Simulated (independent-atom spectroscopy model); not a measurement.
Y₂AlCo₃: electron backscattering and penetration

Material: Y₂AlCo₃, density 6.508 g/cm³ (from a DFT-relaxed cell). Monte Carlo simulation with 6000 electron tracks, free-atom Dirac elastic cross sections and the Joy-Luo stopping power; no straggling, secondaries or channelling.

Beam tilt 0° from the normal.

```
beam (keV)  backscatter coefficient  mean exit energy / beam energy  depth holding 99 % of tracks (nm)  median deposition depth (nm)  radius holding 90 % of exits (nm)
         7                     0.32                            0.70                                260                            79                                130
        10                     0.32                            0.69                                450                           140                                250
        25                     0.30                            0.70                               2100                           640                               1200
```

Run: 1.1 s of CPU time on 1 thread of Intel(R) Xeon(R) Processor @ 2.60GHz (shared host), peak memory 0.87 GiB.
